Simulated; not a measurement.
AlGaAs$_{2}$:
```yaml
crystal:
  lattice:
    - [4.01076, 0.00000, 0.00000]
    - [0.00000, 4.01076, 0.00000]
    - [0.00000, 0.00000, 5.65959]
  atoms:
    - { symbol: Ga, position: [0.00000, 0.00000, 0.00000] }
    - { symbol: As, position: [0.50000, 0.00000, 0.25024] }
    - { symbol: Al, position: [0.50000, 0.50000, 0.50000] }
    - { symbol: As, position: [0.00000, 0.50000, 0.74976] }
```

Relaxed with PBEsol. Independent-particle spectrum: no excitons, no local fields, no scissors shift; 0.1 eV broadening; ε₁ of the summed bands alone.

Question: Tabulate the dielectric function from plane-wave PAW PBEsol.

Answer: 

| E (eV) | ε₁ xx | ε₂ xx | ε₁ zz | ε₂ zz |
|---|---|---|---|---|
| 0.0 | 12.12 | 0.00 | 12.11 | 0.00 |
| 0.3 | 12.22 | 0.00 | 12.21 | 0.00 |
| 0.6 | 12.54 | 0.00 | 12.52 | 0.00 |
| 0.9 | 13.30 | 0.03 | 13.21 | 0.01 |
| 1.2 | 14.07 | 1.03 | 14.20 | 0.87 |
| 1.5 | 14.48 | 1.35 | 14.65 | 1.36 |
| 1.8 | 15.88 | 1.58 | 16.07 | 1.65 |
| 2.1 | 18.91 | 3.63 | 18.94 | 3.87 |
| 2.4 | 19.48 | 10.79 | 19.23 | 11.17 |
| 2.7 | 14.12 | 11.36 | 13.93 | 11.45 |
| 3.0 | 13.57 | 10.36 | 13.32 | 10.43 |
| 3.3 | 14.58 | 10.42 | 14.25 | 10.38 |
| 3.6 | 20.19 | 12.82 | 19.89 | 11.90 |
| 3.9 | 18.40 | 32.72 | 18.34 | 33.82 |
| 4.2 | -3.56 | 25.36 | -3.92 | 24.04 |
| 4.5 | -6.49 | 18.86 | -5.76 | 19.63 |
| 4.8 | -5.83 | 13.65 | -6.22 | 13.93 |
| 5.1 | -4.52 | 10.79 | -4.44 | 10.47 |
| 5.4 | -3.51 | 12.90 | -3.21 | 12.85 |
| 5.7 | -6.92 | 9.93 | -6.87 | 9.77 |
| 6.0 | -6.39 | 7.41 | -6.31 | 7.50 |
| 6.3 | -5.90 | 6.09 | -5.97 | 6.18 |
| 6.6 | -5.39 | 4.99 | -5.42 | 4.92 |
| 6.9 | -4.77 | 4.20 | -4.79 | 4.06 |
| 7.2 | -4.31 | 3.59 | -4.22 | 3.42 |
| 7.5 | -3.99 | 3.06 | -3.75 | 3.06 |
| 7.8 | -3.46 | 2.44 | -3.34 | 2.63 |
| 8.1 | -3.05 | 2.55 | -3.14 | 2.66 |
| 8.4 | -3.00 | 2.28 | -3.05 | 2.31 |
| 8.7 | -2.81 | 1.85 | -2.86 | 1.81 |
| 9.0 | -2.44 | 1.59 | -2.44 | 1.56 |
| 9.3 | -2.18 | 1.58 | -2.13 | 1.53 |
| 9.6 | -2.16 | 1.43 | -2.13 | 1.49 |
| 9.9 | -2.02 | 1.23 | -1.98 | 1.22 |
| 10.2 | -1.85 | 1.02 | -1.81 | 1.05 |
| 10.5 | -1.68 | 0.91 | -1.65 | 0.93 |
| 10.8 | -1.54 | 0.76 | -1.51 | 0.80 |
| 11.1 | -1.34 | 0.64 | -1.34 | 0.67 |
| 11.4 | -1.17 | 0.60 | -1.15 | 0.61 |
| 11.7 | -1.05 | 0.54 | -1.05 | 0.58 |
| 12.0 | -0.93 | 0.48 | -0.94 | 0.52 |

Question: From ε at 1.3 eV (xx: 14.11 + 1.21i), find n, k, the normal reflectivity and the absorption coefficient.

Answer: n = 3.76, k = 0.161, R = 34 %, α = 2kE/ħc = 21000 cm⁻¹.

With all bands, ε∞ without local fields is 12.2 (xx = yy), 12.2 (zz). DFPT, with local fields, gives 11.5 (xx = yy), 11.5 (zz).

Space group P-4m2. The start of the workflow was typed in or built on a structure type; neither database checked (COD, Materials Project) lists it. Whether it is the stable phase at ambient conditions was not checked. The cell was relaxed with PBEsol under the symmetry of its start; whether a distortion lowers the energy is not shown. Spin–orbit coupling is left out wherever it is not named.

Potentials: the earlier of the program's two PAW sets. The files were generated under PBE; for other functionals the program regenerates the frozen cores, and for LDA and PBEsol the local potential too.
